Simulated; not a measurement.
Relaxed-ion elastic tensor of Rh (fcc (Cu type), space group No. 225) in GPa (Voigt order), plane-wave PAW PBEsol; density 12.65 g/cm³, 13.50 Å³ per atom.

```
468  209  209  0.0  0.0  0.0
209  468  209  0.0  0.0  0.0
209  209  468  0.0  0.0  0.0
0.0  0.0  0.0  210  0.0  0.0
0.0  0.0  0.0  0.0  210  0.0
0.0  0.0  0.0  0.0  0.0  210
```

Problem. Is the crystal mechanically stable?

Solution. Yes: the smallest eigenvalue of C is 210 GPa.

Problem. Work out the Voigt, Reuss and Hill averages.

Solution. K_V = 295, K_R = 295, K_H = 295; G_V = 178, G_R = 168, G_H = 173 GPa.

Problem. Give Young's modulus, Poisson's ratio, Pugh's ratio and the universal anisotropy index.

Solution. E = 9KG/(3K + G) = 434 GPa; ν = 0.25; K/G = 1.71 (near the Pugh limit of 1.75, no verdict); A_U = 5G_V/G_R + K_V/K_R − 6 = 0.28.

Problem. Estimate the sound speeds and the Debye temperature.

Solution. v_l = √((K + 4G/3)/ρ) = 6450 m/s, v_t = √(G/ρ) = 3700 m/s, mean 4110 m/s; Θ = (h/k)(3n/4πV)^(1/3) v_m = 514 K.

Problem. Give the Zener ratio and Young's modulus along [100], [110] and [111].

Solution. A = 2C44/(C11 − C12) = 1.62; 1/E = S11 − 2(S11 − S12 − S44/2)Γ with Γ = 0, 1/4, 1/3 gives 339, 453, 509 GPa.

Problem. Solve the Christoffel equation for the three sound speeds along [100], [110], [111].

Solution. Eigenvalues of C_ijkl n_j n_l equal ρv². In km/s, slowest first: [100] 4.07, 4.07, 6.08; [110] 3.20, 4.07, 6.58; [111] 3.52, 3.52, 6.74.

Space group Fm-3m (fcc (Cu type)). Symmetry was held in the PBEsol relaxation. No spin polarisation was allowed. As this level gives no gap, shear constants depend on the k-mesh and smearing (Fermi–Dirac, 0.1 eV here). On the denser mesh and wider smearing of the elastic run this cell carries a stress of 0.4 GPa.

Potentials: the earlier of the program's two PAW sets. The files were generated under PBE; for other functionals the program regenerates the frozen cores, and for LDA and PBEsol the local potential too.
